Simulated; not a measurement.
Li$_{3}$Sb in space group P6_3/mmc (No. 194; Li on 4f, Li on 2b, Sb on 2c) at seven volumes, DFT-HSE06 with PAW potentials, shape and atoms relaxed at each. One row is withheld.

```csv
V (Å³/atom),P (GPa)
17.721,3.38
18.306,2.08
18.890,0.96
19.474,-0.01
20.058,-0.85
20.643,-1.58
21.227,?
```

**Question.** Fit the shown pressures and predict the withheld one.

**Answer.** Third-order Birch–Murnaghan: P = (3/2)B₀(x^(7/2) − x^(5/2))[1 + (3/4)(B′ − 4)(x − 1)] with x = (V₀/V)^(2/3). Least squares on the six rows gives V₀ = 19.468 Å³/atom, B₀ = 30.11 GPa, B′ = 3.78. At V = 21.227, x = 0.9440 and P = -2.21 GPa. The run itself gave -2.22 GPa.

The workflow started from a Materials Project entry (that database holds measured and hypothetical structures alike); the Crystallography Open Database files this formula in space group No. 194, but the cells were not matched. Whether it is the stable phase at ambient conditions was not checked. Symmetry was held in the HSE06 relaxation; its stability against distortions is not shown here. Spin–orbit coupling is left out wherever it is not named.

Potentials: the later of the program's two PAW sets.
